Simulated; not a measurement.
## CmAs (PbO-type structure)

Computed with an electronic-structure code (plane waves, PAW, 420 eV cutoff): PBEsol, scalar-relativistic, collinear spin, Γ-centred 6×6×8 mesh, 0.05 eV Gaussian smearing. The datasets are the program's generated set soft_2.

```
Cm As
1.0
     5.46314    0.00000    0.00000
     0.00000    5.46314    0.00000
     0.00000    0.00000    4.41721
Cm As
2 2
Cartesian
  2.7316 0.0000 0.9479
  0.0000 2.7316 3.4693
  0.0000 0.0000 0.0000
  2.7316 2.7316 0.0000
```

This is a trial structure; measured cells of the compound in the Crystallography Open Database are in space group Fm-3m (rock salt).

Magnetic state: ferromagnetic, site spin moments Cm 6.63; As -0.08 μB.

The pressure at this geometry is -5.5 GPa.

**Question.** Which orbitals carry the states at the Fermi level, and how many states are there?

**Answer.** Within 0.1 eV of it: Cm 5f 43 %, Cm 6d 23 %, As 4p 21 % (shares among the projected shells; no valence p shell of Cm is among them). The Fermi level sits on a steep edge: the density of states is 0.7, 0.8 and 1.7 states/eV per cell at −0.1, 0 and +0.1 eV.

Density of states (tetrahedra, averaged over 0.5 eV; states/eV per cell of 4 atoms; energy in eV from the Fermi level; projections on Löwdin-orthogonalised atomic orbitals, summed over sites):

```
    E  total  Cm 5f up  Cm 5f down  As 4p  Cm 6d up  Cm 6d down
-4.60    0.2       0.0         0.0    0.1       0.0         0.0
-4.10    2.1       0.5         0.0    0.9       0.3         0.1
-3.60   16.0      13.3         0.0    1.7       0.3         0.3
-3.10   14.8      12.9         0.0    1.1       0.2         0.2
-2.60    4.9       0.6         0.1    2.7       0.7         0.4
-2.10    5.7       0.3         0.1    3.3       0.9         0.9
-1.60    4.3       0.2         0.3    2.4       0.7         0.7
-1.10    2.3       0.1         0.4    1.3       0.3         0.2
-0.60    1.1       0.1         0.1    0.6       0.3         0.0
-0.10    0.9       0.0         0.3    0.3       0.2         0.0
 0.40   26.0       0.0        23.2    0.4       0.8         0.8
 0.90    4.6       0.0         2.0    0.4       1.2         0.5
 1.40    4.4       0.0         0.7    0.6       1.5         0.8
 1.90    4.2       0.0         0.3    0.6       1.7         1.0
 2.40    5.0       0.0         0.2    0.6       2.0         1.4
 2.90    4.5       0.0         0.1    0.5       1.7         1.5
 3.40    4.8       0.0         0.1    0.5       1.8         1.6
 3.90    3.3       0.0         0.0    0.3       0.8         1.3
 4.40    4.1       0.0         0.0    0.4       0.5         2.0
 4.90    3.4       0.0         0.0    0.5       0.7         1.2
```

Formal charges Cm³⁺, As³⁻ leave Cm³⁺ with an open 5f⁷ shell. The run still finds no gap: within 0.1 eV of the Fermi level the projected states are 43 % Cm 5f, 23 % Cm 6d, 21 % As 4p.

Hund's first rule gives Cm³⁺ with 7 f electrons 7 unpaired spins, a spin moment of 7 μB; the run has 6.63 μB on Cm (atomic spheres) and 7.23 f electrons on orthogonalised orbitals. The moment is close to the ion's, so in this run the shell is localised and nearly fully polarised.

Without a U the 5f levels of Cm lie too near the Fermi level, so their share of the states there, and what hangs on it, is overstated. Scalar-relativistic only: spin–orbit splittings of the heavy atoms' levels are missing. The run wasn't fully tested for a lower electronic state. The program found that the saved state from which it went on wasn't the lowest. Site moments are of spin, integrated over atomic spheres. No antiparallel order was tried.

Run time: the run behind this (4 atoms in its input, 2 SCF iterations) took 74 s of wall time on 4 threads (processor not recorded). The program was a development build.
